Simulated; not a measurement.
# Is this Y2Al3N5 stable against decomposition?

Computed with an electronic-structure code, DFT PBE, scalar-relativistic, plane waves, PAW. Settings: cutoff 420 eV, Γ-centred meshes spaced at most about 0.3 Å⁻¹ (2π included), Gaussian smearing. No spin polarisation.

Formation energies are uncorrected and refer to the elements' standard structures at the same level (N₂ as a molecule).

These are static total energies at zero pressure.

The competitors are the elements and 11 reference phases of this chemical system (from databases or known types, among them AlN, Y2Al, Y2AlN3, Y3Al, Y3Al2, Y5Al3, YAl, YAl2), relaxed at the same level; other known phases may be missing.

The candidate was reached from: Y and Al ordered on rock salt sites.

```
CELL_PARAMETERS angstrom
-1.62416 1.62416 10.95355
1.62416 -1.62416 10.95355
1.62416 1.62416 -10.95355
ATOMIC_POSITIONS crystal
Y 0.89520 0.89520 0.00000
Y 0.10480 0.10480 0.00000
Al 0.50000 0.50000 0.00000
Al 0.70460 0.70460 0.00000
Al 0.29540 0.29540 0.00000
N 0.00000 0.00000 0.00000
N 0.60376 0.60376 0.00000
N 0.20872 0.20872 0.00000
N 0.79128 0.79128 0.00000
N 0.39624 0.39624 0.00000
```

The lowest competing mixture at this composition:

| phase | space group | source | share of atoms | ΔE_f (eV/atom) |
| --- | --- | --- | --- | --- |
| AlN | P6_3mc (No. 186) | COD | 0.6000 | -1.368 |
| YN | Fm-3m (No. 225) | textbook type | 0.4000 | -1.699 |

Question: What are the hull's energy here, the candidate's formation energy and its margin?

Answer: The hull lies at -1.500 eV/atom, the weighted sum of the last column. The candidate has -1.008 eV/atom, which is 0.49 eV/atom above it. The candidate matches no cell in the subsets of the Crystallography Open Database and the Materials Project at hand. The margin is far too high for a likely synthesis.
